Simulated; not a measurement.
Q: Write an input for a single-point calculation of ThP2 with PBEsol (scalar-relativistic), a cutoff of 420 eV (density cutoff 4 times that), a Γ-centred 6×6×4 mesh and Gaussian smearing of 0.05 eV, without spin polarisation. Forces, stress and eigenvalues are wanted. The structure:
```
Th P
1.0
     4.3325137254    0.0000000000    0.0000000000
    -2.1662568626    3.7520669483    0.0000000000
     0.0000000000    0.0000000000    6.9892438399
Th P
1 2
Direct
  0.0000000000 0.0000000000 0.0000000000
  0.3333333333 0.6666666667 0.2520000000
  0.6666666667 0.3333333333 0.7480000000
```

A: 
```yaml
crystal:
  lattice:
    - [4.3325137254, 0.0, 0.0]
    - [-2.1662568626, 3.7520669483, 0.0]
    - [0.0, 0.0, 6.9892438399]
  atoms:
    - { symbol: Th, position: [0.0, 0.0, 0.0] }
    - { symbol: P, position: [0.3333333333, 0.6666666667, 0.252] }
    - { symbol: P, position: [0.6666666667, 0.3333333333, 0.748] }
basis:
  ecutwfc: 420
  ecutrho_ratio: 4
kpoints:
  mp_grid: { grid: [6, 6, 4] }
hamiltonian:
  xc: pbesol
scf:
  occupations: { method: gaussian, width: 0.05 }
output:
  forces: true
  stress: true
  eigenvalues: true
```

Launched as:
```sh
dft run input.yaml --threads 4 --pin off --max-ram 4096MiB --backend cpu --events-out ev --progress --plain --runs-dir out
```

Run as written, it has 22 valence electrons, 2237 plane waves at Γ, 12 symmetry operations and 24 irreducible k-points; it took 9 SCF iterations in all. 

The cell came from substitution into a structure type; no database entry of this phase was matched, which doesn't show that none exists.

Run time: the PBEsol single point behind this (3 atoms in its input) took 3.4 s of wall time on 4 threads (processor not recorded). The program was a development build.
